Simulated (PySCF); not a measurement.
HIMg (SMILES [MgH][I]): values from several kinds of calculation

```tsv
quantity	value	level	conditions
dipole moment	1.33 D	PBE0/def2-TZVPD, PySCF	[1]
dipole moment	1.34 D	ωB97X/def2-TZVPD, PySCF	[1]
highest occupied level	-7.54 eV	PBE0/def2-TZVPD, PySCF	[1]
highest occupied level	-9.73 eV	ωB97X/def2-TZVPD, PySCF	[1]
mean static polarisability	66.5 bohr³	PBE0/def2-TZVPD, PySCF	[1]
mean static polarisability	65.9 bohr³	ωB97X/def2-TZVPD, PySCF	[1]
orbital gap	6.40 eV	PBE0/def2-TZVPD, PySCF	[1]
orbital gap	10.26 eV	ωB97X/def2-TZVPD, PySCF	[1]
```

[1] gas phase, geometry B3LYP-D3(BJ)/def2-TZVP.

Levels differ between rows, so values are not all on one footing.
